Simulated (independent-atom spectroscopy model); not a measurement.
# Angle-resolved photoemission from 0.45 nm TiN on Si

Calculated: angle-resolved photoelectron peak ratio of a uniform film on a substrate, with effective attenuation lengths from TPP-2M inelastic mean free paths (nominal band gaps) corrected for elastic scattering by the single-scattering albedo, Dirac-Hartree-Slater cross sections, magic-angle geometry in the dipole approximation. Angles are from the surface normal. Film TiN (4.62 g/cm³) on Si (2.33 g/cm³), photon energy 5414.7 eV, peaks Ti 1s (film) and Si 1s (substrate).

Attenuation lengths: 0.860 nm for the film peak in the film, 5.10 nm for the substrate peak in the film and 6.42 nm in the substrate.

The ratio is R = R∞·[1 − exp(−d/(L_f cos θ))]/exp(−d/(L_s cos θ)), with L_f and L_s the first two lengths and R∞ = 0.5696 the ratio of the bulk signals, which holds the third.

```csv
emission angle (°),film/substrate ratio
0,0.253
10,0.257
20,0.267
30,0.286
40,0.316
45,0.337
50,0.364
55,0.397
```
